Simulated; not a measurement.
### Question
Each is relaxed and computed with an electronic-structure code at the PBE level (PAW). Which is the only metal?
A. SiC, P6_222 (Si on 3d, C on 3c)
B. SrCdSiS4, Ama2 (Pearson symbol oS28)
C. SiW, CsCl type
D. TlBr, CsCl type

### Answer
C, SiW, CsCl type. SiW: metal; SrCdSiS4: gap 2.70 eV (indirect); TlBr: gap 1.99 eV (direct); SiC: gap 0.87 eV (indirect). Constructed cells (a structure type filled with these elements, in neither database checked): SiW, CsCl type; SiC, P6_222 (Si on 3d, C on 3c). Not the usual ambient phase: SiC, P6_222 (Si on 3d, C on 3c). Standing as an ambient phase not checked: SrCdSiS4, Ama2 (Pearson symbol oS28). All cells were relaxed under the symmetry of their starts (and spin orders); stability against distortions was not tested throughout. Rows with no word on spin ran without spin polarisation. Scalar-relativistic: spin–orbit coupling is off unless named, which matters more the heavier the elements.

Potentials: the later of the program's two PAW sets.
